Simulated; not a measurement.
Input:

Input:
```yaml
crystal:
  lattice:
    - [3.6684859759, 0.0, 0.0]
    - [0.0, 3.6684859759, 0.0]
    - [0.0, 0.0, 8.9489781557]
  atoms:
    - { symbol: Hf, position: [0.0, 0.5, 0.2655185106] }
    - { symbol: Hf, position: [0.5, 0.0, 0.7344814894] }
    - { symbol: Si, position: [0.5, 0.5, 0.5] }
    - { symbol: Si, position: [0.0, 0.0, 0.5] }
    - { symbol: Si, position: [0.5, 0.0, 0.1705260343] }
    - { symbol: Si, position: [0.0, 0.5, 0.8294739657] }
    - { symbol: Cu, position: [0.0, 0.0, 0.0] }
    - { symbol: Cu, position: [0.5, 0.5, 0.0] }
kpoints:
  mp_grid: { grid: [11, 11, 5] }
hamiltonian:
  xc: r2scan
  pseudopotentials: { kind: paw }
scf:
  occupations: { method: gaussian, width: 0.05 }
relax:
  f_tol: 0.01
  max_steps: 60
  cell: { stress_tol: 0.015 }
output: { eigenvalues: true }
```

Output (shortened):

```
Pseudopotential: Hf, paw, valence charge 26
Pseudopotential: Si, paw, valence charge 4
Pseudopotential: Cu, paw, valence charge 19
Functional definition: r2SCAN
Crystal: 8 atoms, lattice volume = 120.433 Å³
Basis set: ecut = 500 eV, 3033 PW (Γ), exchange–correlation on 108×108×288 points (64 copies of the dense FFT grid, shifted against one another)
Bands: 64, of which v1, the nominal top of the filled ones, is band 53 counted from 1 (52 counted from 0)
Symmetry: 16 space group operations
Space group: P4/nmm (ITA 129), of the structure as read, at distance tolerance 4.9e-5 Å
k-points: 63 of 605
SCF 1 converged in 10 iterations: F = -47288.663956 eV  dr2 = 7.82e-8
relax step   1: F+E_penalty+E_count = -47288.66395587 eV  Δ(F+E_penalty+E_count) = +0.000e0 eV  max|allowed force component| = 3.508e-2 eV/Å  Δτ_max = 0.0000 Å  P = -0.040 GPa  Ω = 120.433 Å³  (10 SCF iters, dr2 threshold 1.00e-7 eV, accepted)
Crystal: 8 atoms, lattice volume = 120.478 Å³
SCF 2 converged in 7 iterations: F = -47288.664712 eV  dr2 = 8.27e-8
relax step   2: F+E_penalty+E_count = -47288.66471191 eV  Δ(F+E_penalty+E_count) = -7.560e-4 eV  max|allowed force component| = 2.631e-2 eV/Å  Δτ_max = 0.0030 Å  P = -0.046 GPa  Ω = 120.478 Å³  energy of the carried Pulay correction = -7.767e-6 eV  (7 SCF …
Crystal: 8 atoms, lattice volume = 120.321 Å³
SCF 3 converged in 8 iterations: F = -47288.664810 eV  dr2 = 9.54e-9
relax step   3: F+E_penalty+E_count = -47288.66481037 eV  Δ(F+E_penalty+E_count) = -9.846e-5 eV  max|allowed force component| = 6.224e-3 eV/Å  Δτ_max = 0.0030 Å  P = +0.119 GPa  Ω = 120.321 Å³  energy of the carried Pulay correction = +1.959e-5 eV  (8 SCF …
Crystal: 8 atoms, lattice volume = 120.424 Å³
Basis set: ecut = 500 eV, 3041 PW (Γ), exchange–correlation on 108×108×288 points (64 copies of the dense FFT grid, shifted against one another)
SCF 4 converged in 8 iterations: F = -47288.664829 eV  dr2 = 2.00e-9
relax step   4: F+E_penalty+E_count = -47288.66482855 eV  Δ(F+E_penalty+E_count) = -1.818e-5 eV  max|allowed force component| = 2.244e-3 eV/Å  Δτ_max = 0.0006 Å  P = -0.016 GPa  Ω = 120.424 Å³  energy of the carried Pulay correction = +1.636e-6 eV  (8 SCF …
Crystal: 8 atoms, lattice volume = 120.413 Å³
SCF 5 converged in 7 iterations: F = -47288.664832 eV  dr2 = 5.16e-10
relax step   5: F+E_penalty+E_count = -47288.66483160 eV  Δ(F+E_penalty+E_count) = -3.051e-6 eV  max|allowed force component| = 4.357e-4 eV/Å  Δτ_max = 0.0002 Å  P =  0.000 GPa  Ω = 120.413 Å³  energy of the carried Pulay correction = +3.549e-6 eV  (7 SCF …
Crystal: 8 atoms, lattice volume = 120.413 Å³
SCF 6 converged in 8 iterations: F = -47288.664830 eV  dr2 = 9.25e-13
relax step   6: F+E_penalty+E_count = -47288.66482992 eV  Δ(F+E_penalty+E_count) = +1.678e-6 eV  max|allowed force component| = 4.585e-4 eV/Å  Δτ_max = 0.0000 Å  P =  0.000 GPa  Ω = 120.413 Å³  stress off target by 9.88e-4 GPa  SCF on the basis re-selected at …
SCF converged after 8 iterations
Stability not checked: this state was not tested for a lower state beside it, because too few of the mixer's solves of this state at the end of the SCF gave a …
Free energy (F): -47288.664830 eV
Harris-Foulkes:  -47288.664830 eV  (|F-HF|=1.46e-11)
Internal energy: -47288.660381 eV  (E = F + TS)
E sigma→0 (E₀):  -47288.662606 eV
Entropy (-TS):   -0.004449 eV (-0.556 meV/atom)
Fermi energy:    15.357006 eV
--- Per-component energies (eV) ---
  E_band       = -863.612806
  E_kinetic    = 1615.732889
  E_local      = -25776.991129  (includes V_loc(G=0)·N_el)
  E_nonlocal   = -1616.462147
  E_hartree    = 12018.041350
  E_xc         = -946.447125
  E_vxc        = -1045.326092  (∫ρ·V_xc dr)
  E_paw        = -19329.335926  (= ΣΔE_a)
  E_vpaw       = 1867.657600  (= ΣTr[D̂ρ^β])
  E_aug_tail   = 0.000273  (compensation charges beyond the density's cutoff)
  E_vtau       = 55.693063  (kinetic-family band-sum trace: ∫τ·v_τ [+ j·A + Jᵃ·Aᵃ] dr)
  E_ewald      = -13252.933663
  E_core_change = -0.264904  (= ΣΔE_core)
  E_smearing   = -0.004449  (= −TS)
  E_closure    =  0.000000  (closes the sum)
  Σ components = -47288.664830   (vs F -47288.664830, Δ=0.00e0)
--- Forces (eV/Å), atoms counted from 1 ---
  atom   1  Hf     0.00000000     0.00000000     0.00045848
  atom   2  Hf     0.00000000     0.00000000    -0.00045848
  atom   3  Si     0.00000000     0.00000000     0.00000000
  atom   4  Si     0.00000000     0.00000000     0.00000000
  atom   5  Si     0.00000000     0.00000000     0.00000714
  atom   6  Si     0.00000000     0.00000000    -0.00000714
  atom   7  Cu     0.00000000     0.00000000     0.00000000
  atom   8  Cu     0.00000000     0.00000000     0.00000000
  max |Σ_I F_I| component: 2.78e-17 eV/Å
--- Stress (GPa, compression-positive) ---
       -0.000497       0.000000       0.000000
        0.000000      -0.000497       0.000000
        0.000000       0.000000       0.000988
  P = ⅓ Tr σ =  0.0000 GPa ( 0.000 kbar)
--- Band table (eV; the first three rows and the last of 63) ---
  k-point 0: bands = ["-101.7699", "-101.7622", "-57.6114", "-57.6021", "-57.5839", "-57.5839", "-57.5382", "-57.5382", "-47.8512", "-47.8511", "-15.9611", "-15.9473", "-15.8655", "-15.8655", "-15.8647", "-15.8647", "2.9842", "3.6761", "3.6772", "3.6808", …
  k-point 1: bands = ["-101.7699", "-101.7622", "-57.6114", "-57.6021", "-57.5839", "-57.5839", "-57.5382", "-57.5382", "-47.8512", "-47.8511", "-15.9603", "-15.9481", "-15.8656", "-15.8656", "-15.8647", "-15.8647", "3.0519", "3.6743", "3.6775", "3.6805", …
  k-point 2: bands = ["-101.7699", "-101.7622", "-57.6114", "-57.6021", "-57.5839", "-57.5839", "-57.5382", "-57.5382", "-47.8511", "-47.8511", "-15.9586", "-15.9498", "-15.8656", "-15.8656", "-15.8646", "-15.8646", "3.2113", "3.6612", "3.6782", "3.6799", …
  k-point 62: bands = ["-101.7662", "-101.7660", "-57.6068", "-57.6066", "-57.5888", "-57.5879", "-57.5352", "-57.5343", "-47.8448", "-47.8448", "-15.9746", "-15.9743", "-15.9728", "-15.9725", "-15.9240", "-15.9238", "3.6767", "3.6767", "3.6800", "3.6801", …
--- Relaxed structure (5 steps of the walk, 5 accepted, 1 SCFs on fresh bases) ---
  F+E_penalty+E_count = -47288.66482992 eV   max|allowed force component| = 4.585e-4 eV/Å   (the final SCF, on the basis selected at the relaxed cell)
  cell:  # Å, volume = 120.4131 Å³
    - [3.662035125821978, 0.0, 0.0]
    - [0.0, 3.662035125821978, 0.0]
    - [0.0, 0.0, 8.979019115215365]
  atoms:
    - { symbol: Hf, position: [0.0, 0.49999999999999994, 0.265864631874648] }
    - { symbol: Hf, position: [0.49999999999999994, 0.0, 0.7341353681253519] }
    - { symbol: Si, position: [0.49999999999999994, 0.49999999999999994, 0.49999999999999994] }
    - { symbol: Si, position: [0.0, 0.0, 0.49999999999999994] }
    - { symbol: Si, position: [0.49999999999999994, 0.0, 0.170857814911555] }
    - { symbol: Si, position: [0.0, 0.49999999999999994, 0.8291421850884448] }
    - { symbol: Cu, position: [0.0, 0.0, 0.0] }
    - { symbol: Cu, position: [0.49999999999999994, 0.49999999999999994, 0.0] }
```

Cost: very roughly 12 core-minutes on shared cores.

The workflow started from a Materials Project entry (that database holds measured and hypothetical structures alike); the Crystallography Open Database copy checked does not list it. Its standing as an ambient phase is unchecked. The r²SCAN relaxation kept the symmetry of its start; whether a distortion lowers the energy is not shown. The run is not spin-polarised. Scalar-relativistic: spin–orbit coupling is off unless named, which matters more the heavier the elements.

Potentials: the later of the program's two PAW sets.

The program is a plane-wave DFT code.
